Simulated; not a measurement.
**Property card for Sc$_{2}$Si$_{2}$O$_{7}$**

Sc$_{2}$Si$_{2}$O$_{7}$:
```
Sc2Si2O7
1.0
    3.23958     4.24446     0.00000
   -3.23958     4.24446     0.00000
   -1.02930     0.00000     4.58112
Sc Si O
2 2 7
Direct
  0.69045   0.69045   0.00000
  0.30955   0.30955   0.00000
  0.22611   0.77389   0.40729
  0.77389   0.22611   0.59271
  0.60475   0.07761   0.78812
  0.39525   0.92239   0.21188
  0.07761   0.60475   0.21188
  0.92239   0.39525   0.78812
  0.00000   0.00000   0.50000
  0.60308   0.39692   0.27858
  0.39692   0.60308   0.72142
```

Space group C2/m (No. 12); conventional cell a = 6.4792 Å, b = 8.4889 Å, c = 4.6953 Å, α = 90.00°, β = 102.66°, γ = 90.00°.

Method: PBEsol in a plane-wave PAW code. Structure relaxed to zero pressure with the same functional. Other levels are named where they apply.

**Cell and energy**

| Property | Result |
|---|---|
| Volume per atom | 11.45 Å³ |
| Density | 3.40 g/cm³ |
| Formation energy from the elements (no fitted shifts) | -3.21 eV/atom |

**Electronic structure**

| Quantity | Result |
|---|---|
| Band gap | 4.43 eV (indirect) |
| Valence-band maximum | off the standard path, at k = (0.042, -0.042, 0.052) in fractions of the reciprocal vectors |
| Conduction-band minimum | at Y (k = 0.500, 0.500, 0.000 in fractions of the reciprocal vectors) |
| Smallest direct gap on the standard path | 4.59 eV |
| Electron effective mass | 1.6, 1.8, 2.4 mₑ (principal values) |
| HSE06 gap on the PBEsol cell | 6.45 eV |

**Mechanics**

| Quantity | Value |
|---|---|
| Bulk modulus (Birch–Murnaghan fit) | 161 GPa |
| Pressure derivative B′ | 2.6 |
| Elastic constants (relaxed ions, GPa) | C11 = 295, C22 = 226, C33 = 256, C12 = 111, C13 = 127, C23 = 136, C44 = 94.1, C55 = 87.6, C66 = 63.5, C15 = -3.2, C25 = 31.8, C35 = 11.4, C46 = 15.1 |
| Mechanical stability | stable (all eigenvalues of C positive) |
| Hill bulk and shear moduli | 167 and 72.8 GPa |
| Young's modulus | 191 GPa |
| Poisson's ratio | 0.31 |
| Debye temperature from the elastic constants | 683 K |

**Dielectric response**

| Item | Result |
|---|---|
| Electronic dielectric constant ε∞ (DFPT) | 3.73 (xx), 3.63 (yy), 3.43 (zz) |
| Born charges (a third of the trace) | Sc +3.72, Si +3.68, O -2.19 to -2.00 e |

The first step of the workflow began from a Materials Project structure, measured or hypothetical; the Crystallography Open Database files this formula in space group No. 12, but the cells were not matched. Whether it is the stable phase at ambient conditions was not checked. The PBEsol relaxation kept the symmetry of its start; its stability against distortions is not shown here. The run is not spin-polarised. The references are the lowest solids computed at this level, not always the standard phases (solids in place of the gases).

Potentials: the later of the program's two PAW sets.
